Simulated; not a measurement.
SmS:
```yaml
crystal:
  lattice:
    - [0.00000, 2.92052, 2.92052]
    - [2.92052, 0.00000, 2.92052]
    - [2.92052, 2.92052, 0.00000]
  atoms:
    - { symbol: Sm, position: [0.50000, 0.50000, 0.50000], spin: 6.0 }
    - { symbol: S, position: [0.00000, 0.00000, 0.00000], spin: -0.1 }
```

Relaxed with r²SCAN.

Question: Map the electron localisation function on the plane through (0.500, 0.500, 0.500) spanned by u = [1, 0, 0] and v = [0, 1, -1] in lattice vectors, from plane-wave PAW r²SCAN.

Answer: x is the fraction of u, y of v (the angle between them is 90°; rows are the nearest grid lines); atoms in the plane: Sm at (0.00, 0.00), S at (0.50, 0.50).
```
|  +%@%=.      .=%@%+  |
| .*%@#-.  ..  .-#@%*. |
|+*%%%*:  .::.  :*%%%*+|
|%%%%#-..:=++=:..-#%%%%|
|@@%#=..:+#%%#+:..=#%@@|
|%#*-..:*%@@@@%*:..-*#%|
|=-:..:*%@@@@@@%*:..:-=|
|.. .:*%@@@@@@@@%*:. ..|
|   :+%@@@%##%@@@%+:   |
|  .=#@@@%+..+%@@@#=.  |
| .:+%@@@#.  .#@@@%+:. |
| .:+%@@@#.  .#@@@%+:. |
|  .=#@@@%+..+%@@@#=.  |
|   :+%@@@%##%@@@%+:   |
|.. .:*%@@@@@@@@%*:. ..|
|=-:..:*%@@@@@@%*:..:-=|
|%#*-..:*%@@@@%*:..-*#%|
|@@%#=..:+#%%#+:..=#%@@|
|%%%%#-..:=++=:..-#%%%%|
|+*%%%*:  .::.  :*%%%*+|
| .*%@#-.  ..  .-#@%*. |
|  +%@%=.      .=%@%+  |
```
Scale: ten equal steps from 0.000 (start of ' ') to 0.860 (end of '@'), in the order ' .:-=+*#%@'; x runs from 0.000 to 1.00, y from 0.000 (bottom) to 1.00 (top).

The density is the valence pseudo-density with augmentation charge, so density and ELF within about 1 Å of a nucleus are not all-electron values.

Space group Fm-3m (rock salt). The workflow started from an entry of the Crystallography Open Database (COD). Its standing as an ambient phase is unchecked. Symmetry was held in the r²SCAN relaxation; whether a distortion lowers the energy is not shown. The final state is ferromagnetic, the only order run, not a proven ground state. The cell computed holds one magnetic atom, so no antiferromagnetic order was within reach. The 4f shell is in the valence, and the state reached may lie above the lowest one. Other orbital occupations within this spin state were not tried. No Hubbard U is applied. Scalar-relativistic: spin–orbit coupling is off unless named, which matters more the heavier the elements.

Potentials: the later of the program's two PAW sets.
